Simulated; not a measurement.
Input file for the program:

Input:
```yaml
crystal:
  lattice:
    - [2.9793318784, 0.0, 0.0]
    - [0.0, 2.9793318784, 0.0]
    - [0.0, 0.0, 4.3780736953]
  atoms:
    - { symbol: Ti, position: [0.0, 0.0, 0.0] }
    - { symbol: N, position: [0.5, 0.5, 0.0] }
    - { symbol: Mg, position: [0.5, 0.5, 0.5] }
    - { symbol: O, position: [0.0, 0.0, 0.5] }
kpoints:
  mp_grid: { grid: [14, 14, 9] }
basis: { xc_grid: 2 }
hamiltonian:
  xc: pbe
  pseudopotentials: { paw: { folder: ./paw }, kind: paw }
scf:
  occupations: { method: gaussian, width: 0.05 }
relax:
  f_tol: 0.01
  max_steps: 60
  cell: { stress_tol: 0.03 }
output: { eigenvalues: true }
```

Output (shortened):

```
Pseudopotential: Ti, paw, valence charge 12
Pseudopotential: N, paw, valence charge 5
Pseudopotential: Mg, paw, valence charge 10
Pseudopotential: O, paw, valence charge 6
Functional definition: PBE
Crystal: 4 atoms, lattice volume = 38.862 Å³
Basis set: ecut = 420 eV, 755 PW (Γ), exchange–correlation on 40×40×60 points (8 copies of the dense FFT grid, shifted against one another)
Bands: 21, of which v1, the nominal top of the filled ones, is band 17 counted from 1 (16 counted from 0)
Symmetry: 16 space group operations
Space group: P4/mmm (ITA 123), of the structure as read, at distance tolerance 3.4e-5 Å
k-points: 180 of 1764
SCF 1 converged in 9 iterations: F = -5380.434251 eV  dr2 = 8.45e-8
relax step   1: F+E_penalty+E_count = -5380.43425081 eV  Δ(F+E_penalty+E_count) = +0.000e0 eV  max|allowed force component| = 0.0 eV/Å  Δτ_max = 0.0000 Å  P = +0.030 GPa  Ω = 38.862 Å³  (9 SCF iters, dr2 threshold 1.00e-7 eV, accepted)
Crystal: 4 atoms, lattice volume = 38.859 Å³
SCF 2 converged in 6 iterations: F = -5380.434392 eV  dr2 = 4.09e-10
relax step   2: F+E_penalty+E_count = -5380.43439203 eV  Δ(F+E_penalty+E_count) = -1.412e-4 eV  max|allowed force component| = 0.0 eV/Å  Δτ_max = 0.0000 Å  P = +0.013 GPa  Ω = 38.859 Å³  energy of the carried Pulay correction = +6.985e-6 eV  (6 SCF iters, dr2 …
Crystal: 4 atoms, lattice volume = 38.833 Å³
Basis set: ecut = 420 eV, 747 PW (Γ), exchange–correlation on 40×40×60 points (8 copies of the dense FFT grid, shifted against one another)
SCF 3 converged in 6 iterations: F = -5380.434618 eV  dr2 = 6.55e-9
relax step   3: F+E_penalty+E_count = -5380.43461832 eV  Δ(F+E_penalty+E_count) = -2.263e-4 eV  max|allowed force component| = 0.0 eV/Å  Δτ_max = 0.0000 Å  P = +0.051 GPa  Ω = 38.833 Å³  energy of the carried Pulay correction = +6.364e-5 eV  (6 SCF iters, dr2 …
Crystal: 4 atoms, lattice volume = 38.854 Å³
SCF 4 converged in 6 iterations: F = -5380.434572 eV  dr2 = 2.20e-10
relax step   4: F+E_penalty+E_count = -5380.43457197 eV  Δ(F+E_penalty+E_count) = +4.635e-5 eV  max|allowed force component| = 0.0 eV/Å  Δτ_max = 0.0000 Å  P = -0.056 GPa  Ω = 38.854 Å³  energy of the carried Pulay correction = +1.740e-5 eV  (6 SCF iters, dr2 …
Crystal: 4 atoms, lattice volume = 38.842 Å³
SCF 5 converged in 7 iterations: F = -5380.434601 eV  dr2 = 6.37e-12
relax step   5: F+E_penalty+E_count = -5380.43460114 eV  Δ(F+E_penalty+E_count) = +1.719e-5 eV  max|allowed force component| = 0.0 eV/Å  Δτ_max = 0.0000 Å  P = +0.008 GPa  Ω = 38.842 Å³  energy of the carried Pulay correction = +4.477e-5 eV  (7 SCF iters, accepted)
Crystal: 4 atoms, lattice volume = 38.842 Å³
SCF 6 converged in 6 iterations: F = -5380.434556 eV  dr2 = 2.74e-12
relax step   6: F+E_penalty+E_count = -5380.43455583 eV  Δ(F+E_penalty+E_count) = +4.531e-5 eV  max|allowed force component| = 0.0 eV/Å  Δτ_max = 0.0000 Å  P = +0.007 GPa  Ω = 38.842 Å³  stress off target by 1.14e-2 GPa  SCF on the basis re-selected at this …
SCF converged after 6 iterations
Free energy (F): -5380.434556 eV
Harris-Foulkes:  -5380.434556 eV  (|F-HF|=9.09e-13)
Internal energy: -5380.432568 eV  (E = F + TS)
E sigma→0 (E₀):  -5380.433562 eV
Entropy (-TS):   -0.001988 eV (-0.497 meV/atom)
Fermi energy:    14.205279 eV
--- Per-component energies (eV) ---
  E_band       = -402.252843
  E_kinetic    = 652.458076
  E_local      = -2569.628867  (includes V_loc(G=0)·N_el)
  E_nonlocal   = 341.500658
  E_hartree    = 901.139357
  E_xc         = -277.163896
  E_vxc        = -351.081989  (∫ρ·V_xc dr)
  E_paw        = -1632.336998  (= ΣΔE_a)
  E_vpaw       = -277.780817  (= ΣTr[D̂ρ^β])
  E_aug_tail   = 0.001402  (compensation charges beyond the density's cutoff)
  E_ewald      = -2796.402300
  E_smearing   = -0.001988  (= −TS)
  E_closure    =  0.000000  (closes the sum)
  Σ components = -5380.434556   (vs F -5380.434556, Δ=0.00e0)
--- Forces (eV/Å), atoms counted from 1 ---
  atom   1  Ti     0.00000000     0.00000000     0.00000000
  atom   2  N      0.00000000     0.00000000     0.00000000
  atom   3  Mg     0.00000000     0.00000000     0.00000000
  atom   4  O      0.00000000     0.00000000     0.00000000
  max |Σ_I F_I| component: 0.0 eV/Å
--- Stress (GPa, compression-positive) ---
        0.011446       0.000000       0.000000
        0.000000       0.011446       0.000000
        0.000000       0.000000      -0.000778
  P = ⅓ Tr σ = 0.0074 GPa (0.074 kbar)
--- Band table (eV; the first three rows and the last of 180) ---
  k-point 0: bands = ["-62.0160", "-43.8244", "-28.7668", "-28.7668", "-28.7642", "-20.2689", "-19.8893", "-19.8893", "-6.7183", "-1.7134", "6.9270", "9.1250", "9.1250", "11.0208", "12.0329", "12.0329", "12.0890", "14.6926", "14.6926", "14.8804", "15.2449"]
  k-point 1: bands = ["-62.0160", "-43.8244", "-28.7668", "-28.7668", "-28.7642", "-20.2724", "-19.8892", "-19.8892", "-6.6842", "-1.7240", "6.9084", "9.1074", "9.1074", "10.6671", "12.0077", "12.0077", "12.1005", "14.7725", "14.7725", "15.2459", "15.2871"]
  k-point 2: bands = ["-62.0160", "-43.8243", "-28.7668", "-28.7668", "-28.7642", "-20.2811", "-19.8891", "-19.8891", "-6.5961", "-1.7534", "6.8764", "9.0629", "9.0629", "9.9449", "11.9497", "11.9497", "12.1300", "14.9697", "14.9697", "15.2485", "16.1141"]
  k-point 179: bands = ["-62.0103", "-43.7569", "-28.8029", "-28.8029", "-28.7566", "-20.2260", "-20.1656", "-20.1656", "-5.6491", "-0.9718", "6.7561", "6.7561", "7.6680", "9.6644", "9.6644", "9.9961", "14.1795", "14.1795", "16.5274", "17.0817", "17.3557"]
--- Relaxed structure (5 steps of the walk, 4 accepted, 1 SCFs on fresh bases) ---
  F+E_penalty+E_count = -5380.43455583 eV   max|allowed force component| = 0.0 eV/Å   (the final SCF, on the basis selected at the relaxed cell)
  cell:  # Å, volume = 38.8418 Å³
    - [2.982985665514412, 0.0, 0.0]
    - [0.0, 2.982985665514412, 0.0]
    - [0.0, 0.0, 4.365130273128242]
  atoms:
    - { symbol: Ti, position: [0.0, 0.0, 0.0] }
    - { symbol: N, position: [0.49999999999999994, 0.49999999999999994, 0.0] }
    - { symbol: Mg, position: [0.49999999999999994, 0.49999999999999994, 0.5] }
    - { symbol: O, position: [0.0, 0.0, 0.5] }
```

Cost: around 60 core-seconds (rough) on shared cores.

The start of the workflow was typed in or built on a structure type; neither database checked (COD, Materials Project) lists it. Its standing as an ambient phase is unchecked. The cell was relaxed with PBE under the symmetry of its start; its stability against distortions is not shown here. The run is not spin-polarised.

Potentials: the earlier of the program's two PAW sets.

The program is a plane-wave DFT code.
